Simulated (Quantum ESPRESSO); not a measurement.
Field gradients of ScF3 from the PAW reconstruction of the field gradient on a scalar-relativistic PBE ground state (a modified build of Quantum ESPRESSO, JTH datasets), 22.5 Ha, k-mesh 5×5×5 through Γ:

```
ScF3
1.0
    2.82290     1.62980     4.74642
   -2.82290     1.62980     4.74642
    0.00000    -3.25960     4.74642
Sc F
2 6
Direct
  0.50000   0.50000   0.50000
  0.00000   0.00000   0.00000
  0.70891   0.25000   0.79109
  0.29109   0.75000   0.20891
  0.79109   0.70891   0.25000
  0.20891   0.29109   0.75000
  0.25000   0.79109   0.70891
  0.75000   0.20891   0.29109
```
The cell was made here from a computed Materials Project entry: strained by +2 % along the unique axis and by -1 % across it, atoms relaxed (PBE without dispersion, pw.x of Quantum ESPRESSO, symmetry kept). The parent is ScF3 in R-3c; whether this form has been observed was not checked. Stability against distortions was not tested. The run has no spin polarisation.

Vzz is the sum of three terms, each taken along its main axis: the smooth valence density, the ions (nucleus and frozen core) with the augmentation charges of all other spheres, and the all-electron minus smooth density in the atom's own sphere. The split hangs on the datasets.  Cores are frozen. Against all-electron runs on small test molecules, this scheme's |Vzz| missed by −11 % on Sc, −6 to +4 % (−29 % in KF) on F.

```tsv
site	smooth valence density	ions and other spheres	own sphere	Vzz (a.u.)
Sc (atoms 1, 2)	-0.016	0.016	[?]	[?]
F (atoms 3, 4, 5, 6, 7, 8)	-0.456	0.584	[?]	[?]
```

Question: Complete the blanks.

Answer: 
- Sc (atoms 1, 2), own sphere: -0.045
- Sc (atoms 1, 2), Vzz (a.u.): -0.045
- F (atoms 3, 4, 5, 6, 7, 8), own sphere: 0.515
- F (atoms 3, 4, 5, 6, 7, 8), Vzz (a.u.): 0.643
